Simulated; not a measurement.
VPbO₃ (cubic perovskite, Pm-3m) at seven volumes, plane-wave PAW LDA, scaled uniformly. One row is withheld.

| V (Å³/atom) | P (GPa) |
|---|---|
| 10.063 | 25.72 |
| 10.395 | 15.70 |
| 10.727 | ? |
| 11.058 | -0.01 |
| 11.390 | -6.13 |
| 11.722 | -11.32 |
| 12.054 | -15.72 |

Problem. Fit the shown pressures and predict the withheld one.

Solution. Third-order Birch–Murnaghan: P = (3/2)B₀(x^(7/2) − x^(5/2))[1 + (3/4)(B′ − 4)(x − 1)] with x = (V₀/V)^(2/3). Least squares on the six rows gives V₀ = 11.058 Å³/atom, B₀ = 221.0 GPa, B′ = 4.47. At V = 10.727, x = 1.0205 and P = 7.19 GPa. The run itself gave 7.20 GPa.

The workflow started from an entry of the Crystallography Open Database (COD); the relaxed space group is not among those it files for this formula. COD files the formula under space group No. 99. Its standing as an ambient phase is unchecked. Symmetry was held in the LDA relaxation; its stability against distortions is not shown here. The workflow began spin-polarised and lost its moments. The cell computed holds one magnetic atom, so no antiferromagnetic order was within reach. The volume moved by -18 % from the start of the relaxation. The volume fell by over 15 % from the filed cell, which may lack light atoms or belong to other conditions. No Hubbard U is applied. Scalar-relativistic: spin–orbit coupling is off unless named, which matters more the heavier the elements.

Potentials: the later of the program's two PAW sets.
